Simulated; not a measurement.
# SiB5C: a first pass over candidate cells

Method: DFT PBE, scalar-relativistic, plane waves, PAW. Each cell gets a short relaxation within its symmetry: 420 eV, a coarse mesh through Γ, smearing of 0.2 eV, at most 16 steps to 0.08 eV/Å and 0.8 GPa. No spin polarisation. Energies are free energies per atom, good to about 0.1 eV/atom between metallic cells, end volumes are rough, and groups of ends are read at 0.1 Å.

The candidates are structure types from databases with the species swapped, cells proposed by chemical analogy and random cells on Wyckoff sites, with guessed sizes.

```
 #                     made from                              sites  V start (Å³/atom)
 1           random sites (R-3m)              Si 3b; B 6c, 9d; C 3a               11.1
 2           random sites (Fmm2)             Si 4a; B 16e, 4a; C 4a               11.6
 3            AlFeF5 cell (Immm)          Si 2c; B 4h, 4i, 2d; C 2a                9.2
 4            random sites (P-1)      Si 1d; B 2i, 1b, 1e, 1g; C 1f               11.0
 5           random sites (Amm2)              Si 2b; B 8f, 2a; C 2a               10.2
 6         random sites (P6/mmm)              Si 1b; B 2e, 3g; C 1a                9.5
 7           random sites (Immm)              Si 2c; B 8n, 2a; C 2d               11.3
 8           random sites (P6mm)          Si 1a; B 2b, 1a, 2b; C 1a               10.5
 9            Li5TlIn cell (R3m)  Si 3a; B 3a, 3a, 3a, 3a, 3a; C 3a               10.7
10            AlSnF5 cell (Immm)          Si 2a; B 4h, 4i, 2d; C 2c               10.0
11         SiPt5Pb cell (P4/mmm)              Si 1b; B 4i, 1a; C 1c                8.7
12         random sites (P6/mmm)              Si 1a; B 3f, 2d; C 1b                9.4
13           random sites (Immm)              Si 2d; B 8n, 2a; C 2c               11.4
14    proposed by analogy (P4mm)              Si 1a; B 1b, 4f; C 1b                9.1
15            CaNi5H cell (Cmmm)          Si 2a; B 4i, 2c, 4f; C 2b                9.9
16           random sites (Cmm2)          Si 2b; B 4c, 4c, 2b; C 2a                9.6
17          random sites (F-43m)             Si 4a; B 16e, 4c; C 4d               10.6
18          TlPPt5 cell (P4/mmm)              Si 1c; B 4i, 1a; C 1b                8.1
19           random sites (P3m1)          Si 1a; B 3d, 1c, 1b; C 1c               11.7
20         random sites (P4/mmm)              Si 1d; B 4l, 1a; C 1c               11.6
21         random sites (P4/mmm)              Si 1c; B 4i, 1a; C 1d               11.1
22            CaNi5H cell (Cmm2)          Si 2a; B 4e, 2b, 4c; C 2b                9.7
23         YbIn5Rh cell (P4/mmm)              Si 1a; B 1c, 4i; C 1b                9.1
24    proposed by analogy (C2/m)          Si 4i; B 8j, 4i, 8j; C 4i                9.1
25          random sites (P-6m2)          Si 1b; B 3j, 1c, 1f; C 1d               10.6
26           random sites (P4mm)              Si 1b; B 4d, 1a; C 1b                9.2
27          random sites (F-43m)             Si 4d; B 16e, 4c; C 4b               10.5
28           random sites (R-3m)              Si 3a; B 9e, 6c; C 3b                9.6
29  proposed by analogy (P4/mmm)              Si 2g; B 2h, 8t; C 2h                9.1
30           random sites (P6mm)              Si 1a; B 3c, 2b; C 1a                9.9
31             random sites (P1)  Si 1a; B 1a, 1a, 1a, 1a, 1a; C 1a               10.4
32    proposed by analogy (C2/m)          Si 4i; B 8j, 4i, 8j; C 4i                9.1
33    proposed by analogy (C2/m)          Si 4i; B 8j, 4i, 8j; C 4i                9.1
34          random sites (P-3m1)              Si 1a; B 3e, 2d; C 1b                9.8
35            random sites (R3m)          Si 3a; B 9b, 3a, 3a; C 3a               10.1
36          random sites (F-43m)             Si 4b; B 16e, 4d; C 4a               10.4
37         random sites (P6/mmm)              Si 1a; B 2c, 3g; C 1b               11.3
38           random sites (P4mm)              Si 1b; B 4d, 1a; C 1a               11.5
39         CeIn5Rh cell (P4/mmm)              Si 1b; B 1c, 4i; C 1a                9.2
40         random sites (P6/mmm)              Si 1a; B 3g, 2e; C 1b               10.1
```

Question: Rank the ends, and say which starts fall together.

Answer: The lowest end has space group C2/m (No. 12) and 8.9 Å³/atom; only candidate 33 reaches it. The lowest start before relaxing, candidate 33, is that one.

| # | E start (eV/atom) | E end (eV/atom) | end group | V end (Å³/atom) | finished | same end as |
| --- | --- | --- | --- | --- | --- | --- |
| 33 | 0.10 | 0.00 | C2/m | 8.9 | yes | - |
| 24 | 0.91 | 0.14 | C2/m | 9.1 | yes | - |
| 32 | 0.25 | 0.15 | C2/m | 8.9 | yes | - |
| 29 | 0.72 | 0.38 | P4/mmm | 10.0 | yes | - |
| 2 | 1.71 | 0.39 | I4mm | 8.2 | yes | - |
| 14 | 0.60 | 0.42 | P4mm | 9.9 | yes | - |
| 31 | 2.82 | 0.49 | P1 | 11.0 | yes | - |
| 26 | 2.11 | 0.58 | P4mm | 10.8 | stopped early | - |
| 38 | 2.31 | 0.61 | P4mm | 8.9 | yes | - |
| 22 | 1.60 | 0.68 | Cmm2 | 8.6 | stopped early | - |
| 8 | 1.99 | 0.76 | P6mm | 8.3 | stopped early | - |
| 5 | 2.07 | 0.78 | Amm2 | 8.8 | yes | - |
| 4 | 1.27 | 0.78 | P-1 | 9.3 | yes | - |
| 35 | 2.33 | 0.88 | R3m | 8.7 | stopped early | - |
| 16 | 1.40 | 0.93 | Cmm2 | 10.9 | stopped early | - |
| 13 | 1.90 | 1.09 | Immm | 10.4 | stopped early | - |
| 30 | 2.64 | 1.13 | P6mm | 8.3 | stopped early | - |
| 9 | 2.41 | 1.13 | R3m | 7.9 | stopped early | - |
| 15 | 1.62 | 1.19 | Cmmm | 7.5 | yes | - |
| 1 | 2.98 | 1.24 | R-3m | 8.4 | yes | - |
| 19 | 3.19 | 1.28 | P3m1 | 10.0 | stopped early | - |
| 20 | 1.80 | 1.29 | P4/mmm | 11.4 | yes | - |
| 28 | 2.26 | 1.30 | R-3m | 11.8 | stopped early | - |
| 25 | 1.62 | 1.35 | P-6m2 | 9.8 | yes | - |
| 37 | 1.78 | 1.36 | P6/mmm | 9.4 | yes | - |
| 23 | 1.91 | 1.39 | P4/mmm | 7.8 | yes | - |
| 7 | 1.89 | 1.39 | Immm | 8.3 | yes | - |
| 18 | 1.57 | 1.41 | P4/mmm | 7.1 | yes | - |
| 11 | 2.07 | 1.45 | P4/mmm | 7.4 | yes | - |
| 6 | 2.96 | 1.47 | P6/mmm | 13.6 | yes | - |
| 27 | 1.83 | 1.48 | F-43m | 8.9 | yes | - |
| 10 | 1.60 | 1.58 | Immm | 10.2 | yes | - |
| 39 | 2.19 | 1.59 | P4/mmm | 7.5 | yes | - |
| 3 | 3.07 | 1.64 | Immm | 11.7 | yes | - |
| 34 | 2.40 | 1.65 | P6/mmm | 7.6 | stopped early | - |
| 12 | 1.86 | 1.66 | P6/mmm | 7.6 | yes | 34 |
| 40 | 2.96 | 1.69 | P6/mmm | 11.4 | yes | - |
| 21 | 2.17 | 1.70 | P4/mmm | 7.6 | yes | - |
| 17 | 3.39 | 1.82 | F-43m | 17.2 | yes | - |
| 36 | 6.10 | 2.08 | F-43m | 11.6 | yes | - |

Energies count from the lowest end; groups are read at 0.1 Å. Cells stopped early, at the step cap or the time limit, are upper bounds. Ends are matched loosely, so a merged end can be a slightly distorted copy, and ends listed apart can be strained forms of one structure.

The runs shown took about 46 CPU minutes on Intel(R) Xeon(R) Processor @ 2.50GHz (Skylake/Cascade Lake), a shared host. Some types were kept out of the candidates beforehand, so the set may lack a known form.
